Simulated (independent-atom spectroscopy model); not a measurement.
X-ray reflectivity of WO₃ / Hf / GaAs

Model calculation of the specular X-ray reflectivity by Parratt recursion with Névot-Croce roughness and Henke factors; no beam divergence or background; θ is the grazing angle of incidence, not 2θ. Photon energy 17479.3 eV; layers from the top.

| layer | density (g/cm³) | thickness (nm) | roughness of its top (nm) |
| --- | --- | --- | --- |
| WO₃ | 6.12 | 33.5 | 0.15 |
| Hf | 12.7 | 23.5 | 0.2 |
| GaAs | 5.32 | substrate | 0.38 |

(θ (°), log₁₀ R): (0.060, -0.03), (0.070, -0.03), (0.080, -0.04), (0.090, -0.04), (0.100, -0.05), (0.110, -0.06), (0.120, -0.08), (0.130, -0.10), (0.140, -0.14), (0.150, -0.26), (0.160, -0.87), (0.170, -0.45), (0.180, -1.05), (0.190, -0.85), (0.200, -0.52), (0.210, -0.93), (0.220, -1.57), (0.230, -1.19), (0.240, -1.05), (0.250, -1.38), (0.260, -3.00), (0.270, -1.96), (0.280, -1.83), (0.290, -1.52), (0.300, -1.73), (0.310, -2.99), (0.320, -2.16), (0.330, -2.11), (0.340, -2.19), (0.350, -2.03), (0.360, -2.40), (0.370, -3.03), (0.380, -2.18), (0.390, -2.18), (0.400, -2.63), (0.410, -2.73), (0.420, -3.01), (0.430, -3.59), (0.440, -2.43), (0.450, -2.27), (0.460, -2.67), (0.470, -3.99), (0.480, -3.47), (0.490, -3.79), (0.500, -2.96), (0.510, -2.55), (0.520, -2.68), (0.530, -3.56), (0.540, -3.53), (0.550, -3.10)

The reflectivity stays below one half from 0.16° on. Away from its ends the grid shows 11 minima deeper than 0.02 in log₁₀ R, and log₁₀ R is -3.1 at 0.55°. Above the critical angle this step would barely resolve the fastest fringes.
